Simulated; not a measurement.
# CuSiO3 (Pmma)

All numbers below come from an electronic-structure code, DFT PBE+D3(BJ), scalar-relativistic, plane waves, PAW.

Plane waves to 420 eV, a k mesh through Γ of 4×12×8 on the computed 10-atom cell and Gaussian smearing (0.02 eV); collinear spin from starting moments 0 0 0.72 0.72 0.14 0.14 0.14 0.14 0 0 μB.

The structure is relaxed at this level of theory with its symmetry kept. Whether it is the stable form of this composition wasn't checked.

The structure is orthorhombic, space group Pmma (No. 51). Conventional cell: a = 8.640 Å, b = 2.850 Å, c = 4.731 Å, α = 90.00°, β = 90.00°, γ = 90.00°. Si (site symmetry mm2) has 4 O at 1.63 to 1.67 Å as nearest neighbours. Around Cu (site symmetry 2/m) lie 4 O at 1.93 Å. O (site symmetry mm2) has 2 Si at 1.67 Å as nearest neighbours.

```json
{"Volume per atom": "11.65 Å³", "Kohn–Sham band gap": "0.44 eV, indirect from Γ to (0.000, 0.271, -0.500)", "Löwdin character of the top 1 eV of the valence band": "O 2p 48 %, Cu 3d 47 %", "Löwdin character of the lowest 1 eV of the conduction band": "Cu 3d 59 %, O 2p 32 % (semilocal functionals without a Hubbard U place empty 3d levels too low)", "Electron masses at the edge by Cartesian direction of the standard setting (m_e; degenerate bands sorted by energy; no spin-orbit coupling)": "x: 2.2; y: 1.8; z: 5.2", "Hole masses at the edge by Cartesian direction of the standard setting (m_e; degenerate bands sorted by energy; no spin-orbit coupling)": "x: 3.6; y: 1.0; z: 19", "Bader charges (e)": "Si (2 in the cell) 3.24, Cu (2 in the cell) 1.17, O (4 in the cell) -1.39, O (2 in the cell) -1.63", "Total moment": "2.00 μB per cell", "Site moments (μB; atoms counted from 1 over the whole cell)": "Cu (atom 3) 0.66, Cu (atom 4) 0.66, O (atom 5) 0.13, O (atom 6) 0.13, O (atom 7) 0.13, O (atom 8) 0.13"}
```

Only this magnetic start was tried.

Cost: 3 of the runs behind this (inputs of 10 atoms) took 44 s to 4.1 min of wall time each, on 2 threads of Intel Xeon Platinum 8488C (Sapphire Rapids). Launch command: `dft run input.yaml --threads 2 --pin off --max-ram 5120MiB --backend cpu --events-out ev --progress --plain --runs-dir out`. The hosts were shared, so the times are rough. The program was a development build.
